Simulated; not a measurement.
FeS2:
```cif
data_Fe2S4
_chemical_formula_sum 'Fe2 S4'
_space_group_name_H-M_alt 'Pnnm'
_space_group_IT_number 58
_space_group_name_Hall '-P 2 2n'
_cell_length_a 4.33451
_cell_length_b 5.29429
_cell_length_c 3.31984
_cell_angle_alpha 90.000
_cell_angle_beta 90.000
_cell_angle_gamma 90.000
loop_
_atom_site_label
_atom_site_type_symbol
_atom_site_symmetry_multiplicity
_atom_site_Wyckoff_symbol
_atom_site_fract_x
_atom_site_fract_y
_atom_site_fract_z
_atom_site_occupancy
Fe1 Fe 2 a 0.00000 0.00000 0.00000 1
S1 S 4 g 0.20781 0.37391 0.00000 1
```

Relaxed with LDA.

Q: Decompose the optical modes at the zone centre into irreducible representations, and say which are infrared and Raman allowed.

A: Point group mmm: Γ_opt = 2Ag + 2Au + 2B1g + B1u + B2g + 3B2u + B3g + 3B3u. Infrared: B1u, B2u, B3u. Raman: Ag, B1g, B2g, B3g.

Q: Assign frequencies (DFPT, LDA in a plane-wave PAW code; without the LO–TO term).

A: Au 215, B2u 267, B3u 315, Ag 333, B2u 339, B3g 344, B2g 344, B3u 382, Au 401, B3u 404, Ag 406, B1g 410, B2u 424, B1u 431, B1g 497 cm⁻¹.

Subscripts of B labels follow the axes of the standard setting.

Symmetry was held in the LDA relaxation; phonons on a q-mesh show no instability. No spin polarisation was allowed.

Potentials: the later of the program's two PAW sets.
